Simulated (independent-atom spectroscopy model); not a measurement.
**X-ray reflectivity of LiNbO₃ / SrTiO₃**

Model calculation of the specular X-ray reflectivity by Parratt recursion with Névot-Croce roughness and Henke factors; no beam divergence or background; θ is the grazing angle of incidence, not 2θ. Photon energy 8047.8 eV; layers from the top.

| layer | density (g/cm³) | thickness (nm) | roughness of its top (nm) |
| --- | --- | --- | --- |
| LiNbO₃ | 4.21 | 2.15 | 0.47 |
| SrTiO₃ | 5.12 | substrate | 0.55 |

```csv
θ (°),log₁₀ R
0.1,-0.01
0.15,-0.02
0.2,-0.03
0.25,-0.05
0.3,-0.12
0.35,-0.86
0.4,-1.33
0.45,-1.67
0.5,-1.95
0.55,-2.20
0.6,-2.42
0.65,-2.62
0.7,-2.82
0.75,-2.99
0.8,-3.16
0.85,-3.32
0.9,-3.46
0.95,-3.60
1,-3.72
1.05,-3.83
1.1,-3.94
1.15,-4.03
1.2,-4.11
1.25,-4.19
1.3,-4.26
1.35,-4.33
1.4,-4.40
1.45,-4.46
1.5,-4.52
1.55,-4.59
1.6,-4.65
1.65,-4.71
1.7,-4.78
1.75,-4.85
1.8,-4.92
1.85,-4.99
1.9,-5.07
1.95,-5.14
2,-5.22
2.05,-5.30
```

The reflectivity stays below one half from 0.35° on. Away from its ends the grid shows no minima deeper than 0.02 in log₁₀ R, and log₁₀ R is -5.3 at 2.05°.
